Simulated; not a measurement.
TiPbO3 (cubic perovskite), frozen-phonon scan

TiPbO3 (cubic perovskite)

```xyz
10
Lattice="7.9329 0.0000 0.0000 0.0000 3.9664 0.0000 0.0000 0.0000 3.9664" Properties=species:S:1:pos:R:3 pbc="T T T"
Pb     0.0000     0.0000     0.0000
Pb     3.9664     0.0000     0.0000
Ti     1.9832     1.9832     1.9832
Ti     5.9497     1.9832     1.9832
O      0.0000     1.9832     1.9832
O      3.9664     1.9832     1.9832
O      1.9832     1.9832     0.0000
O      5.9497     1.9832     0.0000
O      1.9832     0.0000     1.9832
O      5.9497     0.0000     1.9832
```

A phonon eigenvector at X = (0.5, 0.0, 0.0) is frozen into this cell: atom i moves by Q times the vector below, so Q is the largest atomic displacement, in Å. The cell is held. It is one choice among 2 degenerate patterns. (q is in reciprocal vectors of the primitive cell; the cell shown is doubled to hold the pattern.)

```json
[
 {"atom": "Ti3", "x": "0.000", "y": "0.000", "z": "1.000"},
 {"atom": "Ti4", "x": "0.000", "y": "0.000", "z": "-1.000"},
 {"atom": "O7", "x": "0.000", "y": "0.000", "z": "-0.661"},
 {"atom": "O8", "x": "0.000", "y": "0.000", "z": "0.661"},
 {"atom": "O9", "x": "0.000", "y": "0.000", "z": "-0.662"},
 {"atom": "O10", "x": "0.000", "y": "0.000", "z": "0.662"}
]
```

Atoms not listed stay in place.

Computed with PBE (plane waves to 420 eV, PAW, scalar-relativistic). k mesh 4×8×8 (Γ-centred), Fermi-Dirac smearing 0.05 eV. Energies are smeared free energies. Compression counts positive. Spin-orbit coupling is left out, though Pb is heavy. This is a high-temperature form of TiPbO3. TiPbO3 is run without spin polarisation. TiPbO3 was relaxed with its symmetry unable to fall. ΔE is measured from the undisplaced structure.

```json
[
 {"Q (Å)": "-0.110", "ΔE (eV/cell)": "0.0469", "P (GPa)": "2.20", "−dE/dQ from forces (eV/Å)": "2.230"},
 {"Q (Å)": "-0.092", "ΔE (eV/cell)": "0.0162", "P (GPa)": "1.50", "−dE/dQ from forces (eV/Å)": "1.180"},
 {"Q (Å)": "-0.073", "ΔE (eV/cell)": "0.0015", "P (GPa)": "0.95", "−dE/dQ from forces (eV/Å)": "0.480"},
 {"Q (Å)": "-0.055", "ΔE (eV/cell)": "-0.0032", "P (GPa)": "0.53", "−dE/dQ from forces (eV/Å)": "0.076"},
 {"Q (Å)": "-0.037", "ΔE (eV/cell)": "-0.0027", "P (GPa)": "0.24", "−dE/dQ from forces (eV/Å)": "-0.091"},
 {"Q (Å)": "-0.018", "ΔE (eV/cell)": "-0.0009", "P (GPa)": "0.06", "−dE/dQ from forces (eV/Å)": "-0.089"},
 {"Q (Å)": "0.000", "ΔE (eV/cell)": "0.0000", "P (GPa)": "0.01", "−dE/dQ from forces (eV/Å)": "0.000"},
 {"Q (Å)": "0.018", "ΔE (eV/cell)": "-0.0009", "P (GPa)": "0.06", "−dE/dQ from forces (eV/Å)": "0.089"},
 {"Q (Å)": "0.037", "ΔE (eV/cell)": "-0.0027", "P (GPa)": "0.24", "−dE/dQ from forces (eV/Å)": "0.091"},
 {"Q (Å)": "0.055", "ΔE (eV/cell)": "-0.0032", "P (GPa)": "0.53", "−dE/dQ from forces (eV/Å)": "-0.076"},
 {"Q (Å)": "0.073", "ΔE (eV/cell)": "0.0015", "P (GPa)": "0.95", "−dE/dQ from forces (eV/Å)": "-0.480"},
 {"Q (Å)": "0.092", "ΔE (eV/cell)": "0.0162", "P (GPa)": "1.50", "−dE/dQ from forces (eV/Å)": "-1.180"},
 {"Q (Å)": "0.110", "ΔE (eV/cell)": "0.0469", "P (GPa)": "2.20", "−dE/dQ from forces (eV/Å)": "-2.230"}
]
```

Derived quantities:

```
Quantity                                                                                                  Value
-------------------------------------  ------------------------------------------------------------------------
Energy at Q = 0.110 Å                                                                             46.9 meV/cell
Space group of the distorted cell                                             Pmma (No. 51), lowered from Pm-3m
Symmetry of the curve                                                             even: the same for both signs
Shape of the curve                     a double well: the undisplaced structure is a maximum between two minima
Position of the deepest minimum (fit)                                                         0.049 Å from zero
Depth of the well (fit)                                                           3.4 meV/cell, cell held fixed
```

The 13 points together took around 3 core-minutes (rough).

(For displaced atoms, the force is minus the slope of the energy, and its curvature is a force constant, which sets phonon frequencies.)
